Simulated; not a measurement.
ThS (PbO-type structure)

Method: PBEsol, scalar-relativistic; no spin polarisation; PAW, 420 eV, Γ-centred 8×8×6 mesh, 0.05 eV Gaussian smearing. The datasets are the program's generated set soft_2.

```cif
data_structure
_symmetry_space_group_name_H-M 'P4/nmm:1'
_symmetry_Int_Tables_number 129
_cell_length_a 4.5606
_cell_length_b 4.5606
_cell_length_c 5.7621
_cell_angle_alpha 90.000
_cell_angle_beta 90.000
_cell_angle_gamma 90.000
_cell_volume 119.84
loop_
_atom_site_label
_atom_site_type_symbol
_atom_site_symmetry_multiplicity
_atom_site_Wyckoff_symbol
_atom_site_fract_x
_atom_site_fract_y
_atom_site_fract_z
_atom_site_occupancy
Th1 Th 2 c 0.50000 0.00000 0.26426 1
S1 S 2 a 0.00000 0.00000 0.00000 1
```

The start was a prototype's sites filled with these elements. The Crystallography Open Database lists the compound in space group Fm-3m (rock salt), so this is a trial structure.

**Question.** Which orbitals carry the states at the Fermi level, and how many states are there?

**Answer.** Within 0.1 eV of it: Th 6d 64 %, Th 5f 23 % (shares among the projected shells). The density of states at the Fermi level is about 4.1 states/eV per cell, averaged over 0.3 eV.

Density of states (tetrahedra, averaged over 0.5 eV; states/eV per cell of 4 atoms; energy in eV from the Fermi level):

| E (eV) | DOS |
| --- | --- |
| -6.10 | 0.3 |
| -5.60 | 4.1 |
| -5.10 | 4.7 |
| -4.60 | 4.9 |
| -4.10 | 3.6 |
| -3.60 | 2.4 |
| -3.10 | 2.8 |
| -2.60 | 1.2 |
| -2.10 | 0.0 |
| -1.60 | 0.0 |
| -1.10 | 0.4 |
| -0.60 | 4.7 |
| -0.10 | 4.2 |
| 0.40 | 5.5 |
| 0.90 | 7.9 |
| 1.40 | 17.3 |
| 1.90 | 22.1 |
| 2.40 | 11.6 |

A formal count (Th⁴⁺, S²⁻) leaves 2 electrons a formula unit beyond the anions' closed shells. They go into the bands above the anion p states, which fits the metal found.

For elements this heavy, spin–orbit coupling would shift levels and gaps; it isn't included here.

Timing: the PBEsol single point behind this (4 atoms in its input) took 12 s (wall time) on 4 threads (processor not recorded). The program was a development build.
